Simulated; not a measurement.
Input:

Input:
```yaml
crystal:
  lattice:
    - [0.0, 1.9, 1.9]
    - [1.9, 0.0, 1.9]
    - [1.9, 1.9, 0.0]
  atoms:
    - { symbol: Rh, position: [0.0, 0.0, 0.0] }
kpoints:
  mp_grid: { grid: [15, 15, 15] }
basis: { xc_grid: 2 }
hamiltonian:
  xc: pbesol
  pseudopotentials: { paw: { folder: ./paw }, kind: paw }
scf:
  occupations: { method: gaussian, width: 0.1 }
relax:
  f_tol: 0.02
  max_steps: 150
  cell: {}
output: { eigenvalues: true }
```

Output (shortened):

```
Pseudopotential: Rh, paw, valence charge 17
Functional definition: PBEsol
Crystal: 1 atoms, lattice volume = 13.718 Å³
Basis set: ecut = 420 eV, 283 PW (Γ), exchange–correlation on 36×36×36 points (8 copies of the dense FFT grid, shifted against one another)
Bands: 13, of which v1, the nominal top of the filled ones, is band 9 counted from 1 (8 counted from 0)
Symmetry: 48 space group operations
Space group: Fm-3m (ITA 225), of the structure as read, at distance tolerance 2.4e-5 Å
k-points: 120 of 3375
SCF iter   1: F=—  HF=-6339.392703 eV  |F-HF|=—  |Δ(HF+E_count)|=         —  Δρ=1.22e-1  dr2=1.91e0  ethr=3.10e-3  ⟨swp⟩=5.0  Hψ=8387  notcnv=0
preconditioner: auto → none
SCF iter   2: F=—  HF=-6338.849846 eV  |F-HF|=—  |Δ(HF+E_count)|=   5.43e-1  Δρ=4.71e-2  dr2=1.75e-1  ethr=3.10e-3  ⟨swp⟩=2.0  Hψ=3927  notcnv=0  defer=37
SCF iter   3: F=—  HF=-6338.793046 eV  |F-HF|=—  |Δ(HF+E_count)|=   5.68e-2  Δρ=1.51e-2  dr2=9.10e-3  ethr=1.03e-3  ⟨swp⟩=2.6  Hψ=3118  notcnv=0  defer=36
SCF iter   4: F=—  HF=-6338.791094 eV  |F-HF|=—  |Δ(HF+E_count)|=   1.95e-3  Δρ=9.39e-4  dr2=5.67e-5  ethr=5.35e-5  ⟨swp⟩=1.1  Hψ=1643  notcnv=0  defer=36
SCF iter   5: F=—  HF=-6338.791101 eV  |F-HF|=—  |Δ(HF+E_count)|=   7.23e-6  Δρ=1.01e-4  dr2=3.56e-7  ethr=3.33e-7  ⟨swp⟩=2.1  Hψ=2567  notcnv=0  defer=36
SCF iter   6: F=-6338.791101 eV  HF=-6338.791101 eV  |F-HF|=1.76e-9  |Δ(HF+E_count)|=   5.31e-8  Δρ=8.25e-6  dr2=3.56e-9  ethr=5.88e-10  ⟨swp⟩=6.0  Hψ=7269  notcnv=0
SCF 1 converged in 6 iterations: F = -6338.791101 eV  dr2 = 3.56e-9
relax step   1: F+E_penalty+E_count = -6338.79110099 eV  Δ(F+E_penalty+E_count) = +0.000e0 eV  max|allowed force component| = 0.000e0 eV/Å  Δτ_max = 0.0000 Å  P = -4.484 GPa  Ω = 13.718 Å³  (6 SCF iters, dr2 threshold 1.00e-7 eV, accepted)
Crystal: 1 atoms, lattice volume = 13.323 Å³
Basis set: ecut = 420 eV, 259 PW (Γ), exchange–correlation on 36×36×36 points (8 copies of the dense FFT grid, shifted against one another)
iter 1 solved again at ethr=4.73e-6 eV; its pass at ethr=3.10e-3 eV (dr2=8.04e-4 eV) is discarded
SCF iter   1: F=—  HF=-6338.792195 eV  |F-HF|=—  |Δ(HF+E_count)|=         —  Δρ=2.72e-3  dr2=6.82e-4  ethr=4.73e-6  ⟨swp⟩=1.0  Hψ=10465  notcnv=0
preconditioner: auto → none
SCF iter   2: F=—  HF=-6338.792097 eV  |F-HF|=—  |Δ(HF+E_count)|=   9.84e-5  Δρ=1.48e-3  dr2=1.08e-4  ethr=4.01e-6  ⟨swp⟩=2.0  Hψ=2092  notcnv=0
SCF iter   3: F=—  HF=-6338.792096 eV  |F-HF|=—  |Δ(HF+E_count)|=   1.37e-6  Δρ=5.57e-4  dr2=1.44e-5  ethr=6.36e-7  ⟨swp⟩=2.6  Hψ=2561  notcnv=0
SCF iter   4: F=—  HF=-6338.792105 eV  |F-HF|=—  |Δ(HF+E_count)|=   9.55e-6  Δρ=2.47e-4  dr2=2.69e-6  ethr=8.47e-8  ⟨swp⟩=1.0  Hψ=1560  notcnv=0
SCF iter   5: F=—  HF=-6338.792106 eV  |F-HF|=—  |Δ(HF+E_count)|=   1.00e-6  Δρ=5.25e-5  dr2=1.21e-7  ethr=1.58e-8  ⟨swp⟩=1.0  Hψ=1560  notcnv=0
SCF iter   6: F=-6338.792106 eV  HF=-6338.792106 eV  |F-HF|=5.58e-10  |Δ(HF+E_count)|=   5.00e-8  Δρ=5.53e-6  dr2=1.30e-9  ethr=5.88e-10  ⟨swp⟩=3.2  Hψ=4143  notcnv=0
SCF 2 converged in 6 iterations: F = -6338.792106 eV  dr2 = 1.30e-9
relax step   2: F+E_penalty+E_count = -6338.79210615 eV  Δ(F+E_penalty+E_count) = -1.005e-3 eV  max|allowed force component| = 0.000e0 eV/Å  Δτ_max = 0.0000 Å  P = +4.120 GPa  Ω = 13.323 Å³  energy of the carried Pulay correction = +2.403e-4 eV  (6 SCF iters, …
Crystal: 1 atoms, lattice volume = 13.509 Å³
iter 1 solved again at ethr=7.05e-7 eV; its pass at ethr=3.10e-3 eV (dr2=1.20e-4 eV) is discarded
SCF iter   1: F=—  HF=-6338.794296 eV  |F-HF|=—  |Δ(HF+E_count)|=         —  Δρ=1.27e-3  dr2=1.50e-4  ethr=7.05e-7  ⟨swp⟩=2.0  Hψ=10469  notcnv=0
preconditioner: auto → none
SCF iter   2: F=—  HF=-6338.794277 eV  |F-HF|=—  |Δ(HF+E_count)|=   1.91e-5  Δρ=7.05e-4  dr2=2.51e-5  ethr=7.05e-7  ⟨swp⟩=2.0  Hψ=2127  notcnv=0
SCF iter   3: F=—  HF=-6338.794277 eV  |F-HF|=—  |Δ(HF+E_count)|=   5.15e-7  Δρ=2.60e-4  dr2=3.33e-6  ethr=1.48e-7  ⟨swp⟩=2.6  Hψ=2539  notcnv=0
SCF iter   4: F=—  HF=-6338.794278 eV  |F-HF|=—  |Δ(HF+E_count)|=   1.18e-6  Δρ=8.16e-5  dr2=2.98e-7  ethr=1.96e-8  ⟨swp⟩=1.0  Hψ=1560  notcnv=0
SCF iter   5: F=-6338.794278 eV  HF=-6338.794278 eV  |F-HF|=2.94e-9  |Δ(HF+E_count)|=   1.44e-7  Δρ=1.22e-5  dr2=6.58e-9  ethr=5.88e-10  ⟨swp⟩=3.8  Hψ=4278  notcnv=0
SCF 3 converged in 5 iterations: F = -6338.794278 eV  dr2 = 6.58e-9
relax step   3: F+E_penalty+E_count = -6338.79427847 eV  Δ(F+E_penalty+E_count) = -2.172e-3 eV  max|allowed force component| = 0.000e0 eV/Å  Δτ_max = 0.0000 Å  P = -0.129 GPa  Ω = 13.509 Å³  energy of the carried Pulay correction = +1.261e-4 eV  (5 SCF iters, …
Crystal: 1 atoms, lattice volume = 13.503 Å³
iter 1 solved again at ethr=5.35e-10 eV; its pass at ethr=3.10e-3 eV (dr2=9.10e-8 eV) is discarded
SCF iter   1: F=—  HF=-6338.794282 eV  |F-HF|=—  |Δ(HF+E_count)|=         —  Δρ=3.09e-5  dr2=1.08e-7  ethr=5.35e-10  ⟨swp⟩=2.0  Hψ=10033  notcnv=0
preconditioner: auto → none
SCF iter   2: F=-6338.794284 eV  HF=-6338.794284 eV  |F-HF|=6.13e-9  |Δ(HF+E_count)|=   2.11e-6  Δρ=1.58e-5  dr2=1.44e-8  ethr=2.46e-10  ⟨swp⟩=2.0  Hψ=5250  notcnv=0
SCF 4 converged in 2 iterations: F = -6338.794284 eV  dr2 = 1.44e-8
relax step   4: F+E_penalty+E_count = -6338.79428434 eV  Δ(F+E_penalty+E_count) = -5.870e-6 eV  max|allowed force component| = 0.000e0 eV/Å  Δτ_max = 0.0000 Å  P = -0.003 GPa  Ω = 13.503 Å³  energy of the carried Pulay correction = +1.296e-4 eV  (2 SCF iters, …
Crystal: 1 atoms, lattice volume = 13.503 Å³
iter 1 solved again at ethr=1.72e-8 eV; its pass at ethr=3.10e-3 eV (dr2=2.92e-6 eV) is discarded
SCF iter   1: F=—  HF=-6338.794133 eV  |F-HF|=—  |Δ(HF+E_count)|=         —  Δρ=4.59e-5  dr2=7.31e-8  ethr=1.72e-8  ⟨swp⟩=2.8  Hψ=12643  notcnv=0
preconditioner: auto → none
SCF iter   2: F=—  HF=-6338.794134 eV  |F-HF|=—  |Δ(HF+E_count)|=   1.13e-6  Δρ=1.92e-5  dr2=1.19e-8  ethr=4.30e-10  ⟨swp⟩=2.3  Hψ=2415  notcnv=0
SCF iter   3: F=—  HF=-6338.794134 eV  |F-HF|=—  |Δ(HF+E_count)|=   2.38e-9  Δρ=8.88e-6  dr2=1.89e-9  ethr=6.97e-11  ⟨swp⟩=2.2  Hψ=1991  notcnv=0
SCF iter   4: F=—  HF=-6338.794134 eV  |F-HF|=—  |Δ(HF+E_count)|=   1.19e-9  Δρ=8.05e-7  dr2=1.47e-11  ethr=1.11e-11  ⟨swp⟩=2.6  Hψ=2528  notcnv=0
SCF iter   5: F=-6338.794134 eV  HF=-6338.794134 eV  |F-HF|=9.09e-13  |Δ(HF+E_count)|=  3.09e-11  Δρ=2.66e-8  dr2=2.20e-14  ethr=1.00e-12  ⟨swp⟩=4.3  Hψ=5212  notcnv=0
SCF 5 converged in 5 iterations: F = -6338.794134 eV  dr2 = 2.20e-14
relax step   5: F+E_penalty+E_count = -6338.79413379 eV  Δ(F+E_penalty+E_count) = +1.505e-4 eV  max|allowed force component| = 0.000e0 eV/Å  Δτ_max = 0.0000 Å  P = +0.002 GPa  Ω = 13.503 Å³  stress off target by 1.56e-3 GPa  SCF on the basis re-selected at …
basis re-selected at this cell: Δ(F+E_penalty+E_count) = +1.505e-4 eV, ΔP = +0.005 GPa vs the last step
SCF converged after 5 iterations
Stability not checked: this state was not tested for a lower state beside it, because too few of the mixer's solves of this state at the end of the SCF gave a …
Free energy (F): -6338.794134 eV
Harris-Foulkes:  -6338.794134 eV  (|F-HF|=9.09e-13)
Internal energy: -6338.787437 eV  (E = F + TS)
E sigma→0 (E₀):  -6338.790785 eV
Entropy (-TS):   -0.006697 eV (-6.697 meV/atom)
Fermi energy:    22.804878 eV
--- Per-component energies (eV) ---
  E_band       = -79.614057
  E_kinetic    = 537.843977
  E_local      = -1449.363260  (includes V_loc(G=0)·N_el)
  E_nonlocal   = 300.016652
  E_hartree    = 537.361943
  E_xc         = -200.983122
  E_vxc        = -253.134722  (∫ρ·V_xc dr)
  E_paw        = -3540.197038  (= ΣΔE_a)
  E_vpaw       = -289.700633  (= ΣTr[D̂ρ^β])
  E_aug_tail   = 0.000046  (compensation charges beyond the density's cutoff)
  E_ewald      = -2523.742835
  E_core_change = 0.276201  (= ΣΔE_core)
  E_smearing   = -0.006697  (= −TS)
  E_closure    = 0.000000  (closes the sum)
  Σ components = -6338.794134   (vs F -6338.794134, Δ=0.00e0)
  [band-id]    e_kinetic+e_local+e_nonlocal+2·e_hartree+e_vxc+e_vpaw+e_augmentation_tail = -79.614054   (vs E_band -79.614057, Δ=3.24e-6)
--- Forces (eV/Å), atoms counted from 1 ---
  atom   1  Rh     0.00000000     0.00000000     0.00000000
  max |Σ_I F_I| component: 0.0 eV/Å
--- Stress (GPa, compression-positive) ---
        0.001557       0.000000       0.000000
        0.000000       0.001557       0.000000
        0.000000       0.000000       0.001557
  P = ⅓ Tr σ = 0.0016 GPa (0.016 kbar)
--- Band table (eV; the first three rows and the last of 120) ---
  k-point 0: bands = ["-56.1008", "-23.5570", "-23.5570", "-23.5570", "14.6072", "19.5923", "19.5923", "19.5923", "21.7670", "21.7670", "38.5072", "43.9166", "43.9166"]
  k-point 1: bands = ["-56.0955", "-23.5921", "-23.5617", "-23.5617", "14.7884", "19.5111", "19.6642", "19.6642", "21.7268", "21.7268", "38.7708", "43.0164", "44.1818"]
  k-point 2: bands = ["-56.0807", "-23.6906", "-23.5751", "-23.5751", "15.2959", "19.3273", "19.8383", "19.8383", "21.6573", "21.6573", "39.4401", "41.2579", "44.9451"]
  k-point 119: bands = ["-55.9383", "-24.0930", "-24.0574", "-23.8436", "17.6042", "18.5623", "19.1383", "21.5641", "23.7276", "32.1466", "32.1994", "34.4961", "35.9880"]
--- Relaxed structure (4 steps of the walk, 4 accepted, 1 SCFs on fresh bases) ---
  F+E_penalty+E_count = -6338.79413379 eV   max|allowed force component| = 0.000e0 eV/Å   (the final SCF, on the basis selected at the relaxed cell)
  cell:  # Å, volume = 13.5034 Å³
    - [0.0, 1.890039269414249, 1.890039269414249]
    - [1.890039269414249, 0.0, 1.890039269414249]
    - [1.890039269414249, 1.890039269414249, 0.0]
  atoms:
    - { symbol: Rh, position: [0.0, 0.0, 0.0] }
```

Cost: roughly 10 core-seconds on shared cores.

The cell was relaxed with PBEsol under the symmetry of its start. No spin polarisation was allowed. Spin–orbit coupling is left out wherever it is not named.

Potentials: the earlier of the program's two PAW sets. The files were generated under PBE; for other functionals the program regenerates the frozen cores, and for LDA and PBEsol the local potential too.

The program is a plane-wave DFT code.
